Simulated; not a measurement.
**Relaxing AcSb in the CrB-type structure**

Method: PBEsol, scalar-relativistic; no spin polarisation; PAW, 600 eV, 8×8×6 k-mesh, Gaussian smearing of 0.05 eV; PAW files: the program's generated set soft_2.

The start was a prototype's sites filled with these elements, not a measured cell.

Starting cell:

```
Ac Sb
1.0
     2.38070   -6.29109    0.00000
     2.38070    6.29109    0.00000
     0.00000    0.00000    4.69169
Ac Sb
2 2
Cartesian
  2.3807 -4.4635 1.1729
  2.3807 4.4635 3.5188
  2.3807 -0.8053 1.1729
  2.3807 0.8053 3.5188
```

The steps in volume:

| run | level | k-mesh | kind | V (Å³/atom) | P (GPa) | E − E(final) (meV/atom) | gap on the mesh (eV) |
| --- | --- | --- | --- | --- | --- | --- | --- |
| 1 | PBEsol | 4×4×4 | fixed cell | 35.13 | -0.7 | – | metal |
| 2 | PBEsol | 4×4×4 | shape and atoms relaxed, volume fixed | 35.13 | -0.2 | – | metal |
| 3 | PBEsol | 4×4×4 | shape and atoms relaxed, volume fixed | 34.99 | 0.0 | – | metal |
| 4 | PBEsol | 8×8×6 | shape and atoms relaxed, volume fixed | 34.99 | 0.0 | 0.0 | metal |
| 5 | PBEsol | 8×8×6 | shape and atoms relaxed, volume fixed | 34.85 | 0.2 | 0.1 | metal |
| 6 | PBEsol | 8×8×6 | shape and atoms relaxed, volume fixed | 34.98 | 0.0 | 0.0 | metal |

The cell is relaxed to zero pressure at this level.

The final structure (symmetry read at 0.01 Å). The structure is orthorhombic, space group Cmcm (No. 63). The conventional cell has a = 4.399 Å, b = 12.460 Å, c = 5.105 Å, α = 90.00°, β = 90.00°, γ = 90.00°. Around Ac (site symmetry m2m) lie 7 Sb at 3.29 to 3.67 Å. Around Sb (site symmetry m2m) lie 7 Ac at 3.29 to 3.67 Å and 2 Sb at 3.79 Å. (Shells end 15 % past the nearest neighbour.)

At the final geometry the gap, band path included, is zero (metallic). Against the elements' standard states, run alike and uncorrected, the formation energy is -1.10 eV/atom. The runs in the table took roughly 14 core-minutes.

**Why it comes out so.**

Formal charges Ac³⁺, Sb³⁻ balance and leave closed shells on every ion, yet the run finds no gap: the anions' valence bands overlap the cations' empty bands by 0.2 eV on the mesh. Semilocal functionals make gaps too small, by up to about 1 eV in such compounds, so the real crystal may have a narrow gap or be a semimetal.

These numbers lack spin–orbit coupling.
